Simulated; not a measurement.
**LiAt (space group P6_3/mmc, from a cell of LiI)**

Computed with an electronic-structure code (plane waves, PAW, 600 eV cutoff): PBEsol, scalar-relativistic, no spin polarisation, 6×6×4 k-mesh, Gaussian smearing of 0.05 eV. The datasets are the program's generated set soft_2.

```
At Li
1.0
     4.30003    0.00000    0.00000
    -2.15002    3.72394    0.00000
     0.00000    0.00000    7.06019
At Li
2 2
Direct
  0.33333 0.66667 0.25000
  0.66667 0.33333 0.75000
  0.00000 0.00000 0.00000
  0.00000 0.00000 0.50000
```

This is a trial structure made by placing the elements on a prototype's sites, so it needn't be the stable form.

Cell and atoms are those of this level's equilibrium.

Elastic constants come from the stress of slightly strained cells with relaxed atoms, in GPa, Voigt order xx, yy, zz, yz, xz, xy in the Cartesian frame of the vectors above.

Problem. Give the elastic tensor.

Solution. 
```
37.4 15.7 11.1  0.0  0.0  0.0
15.7 37.4 11.1  0.0  0.0  0.0
11.1 11.1 38.6  0.0  0.0  0.0
 0.0  0.0  0.0 10.4  0.0  0.0
 0.0  0.0  0.0  0.0 10.4  0.0
 0.0  0.0  0.0  0.0  0.0 10.9
```

Problem. Is the crystal mechanically stable, and what are its polycrystalline moduli?

Solution. Stable against homogeneous strain: the smallest eigenvalue of the tensor is 10.4 GPa. Hill averages: K = 21 GPa, G = 11.3 GPa, E = 29 GPa, ν = 0.27.

The equation of state, an independent route, gives B0 = 21 GPa; its match is the Reuss value, 21 GPa, which holds for uniform pressure.

 Spin–orbit coupling, which matters for such heavy elements, is left out. The cutoff lies a little under the one recommended for one of the datasets.

Wall time of the runs with 4 atoms in the input, where recorded: PBEsol fixed-volume relaxation (4 runs), 3.1 to 3.5 s each; PBEsol single point, 9 s; PBEsol elastic-constant run, 30 s. They ran on 4 threads (processor not recorded). Launch command: `dft run input.yaml --threads 4 --pin off --max-ram 4096MiB --backend cpu --events-out ev --progress --plain --runs-dir out`. The times give a sense of scale, and aren't a controlled comparison. The program was a development build.
